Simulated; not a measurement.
AgI:
```cif
data_Ag2I2
_chemical_formula_sum 'I2 Ag2'
_space_group_name_H-M_alt 'P 1'
_space_group_IT_number 1
_cell_length_a 4.65065
_cell_length_b 4.65065
_cell_length_c 7.59731
_cell_angle_alpha 90.000
_cell_angle_beta 90.000
_cell_angle_gamma 120.000
loop_
_space_group_symop_operation_xyz
  'x, y, z'
loop_
_atom_site_label
_atom_site_type_symbol
_atom_site_fract_x
_atom_site_fract_y
_atom_site_fract_z
_atom_site_occupancy
I1 I 0.33333 0.66667 0.00255 1
I2 I 0.66667 0.33333 0.50255 1
Ag1 Ag 0.33333 0.66667 0.62745 1
Ag2 Ag 0.66667 0.33333 0.12745 1
```

Relaxed with r²SCAN. r²SCAN (plane waves, PAW) gives a gap of 1.86 eV.

**Question.** What gap does HSE06 give on the same cell (PAW)?

**Answer.** 2.53 eV, 0.67 eV more. The hybrid was solved on a coarser mesh and at special points; its gap is the smallest among all of these.

```
k  v1 r²SCAN  c1 r²SCAN  v1 HSE06  c1 HSE06
-  ---------  ---------  --------  --------
Γ       0.00       1.86      0.00      2.53
A      -0.34       3.13         …         …
K      -1.24       4.76         …         …
H      -1.07       4.41     -1.12      5.16
M      -0.68       3.80         …         …
L      -1.17       3.71         …         …
```

**Question.** Top valence (v1) and lowest conduction level (c1) in eV from each method's valence maximum (which need not be a listed point): supply the withheld HSE06 values.

**Answer.** 
- M, v1 HSE06: -0.71
- M, c1 HSE06: 4.53
- K, v1 HSE06: -1.34
- K, c1 HSE06: 5.49
- L, v1 HSE06: -1.23
- L, c1 HSE06: 4.43
- A, v1 HSE06: -0.36
- A, c1 HSE06: 3.83

Cost on shared cores: the r²SCAN run (SCF on a 7×7×4 mesh, then bands and DOS) around 2.2 core-minutes (rough), the HSE06 run (SCF on 5×5×3, then a few points) roughly 5 core-minutes; the tasks are unlike.

Space group P6_3mc (wurtzite). Symmetry was held in the r²SCAN relaxation; of distortions, only those at the zone centre were tested. The run is not spin-polarised. Spin–orbit coupling is left out wherever it is not named.

Potentials: the later of the program's two PAW sets.
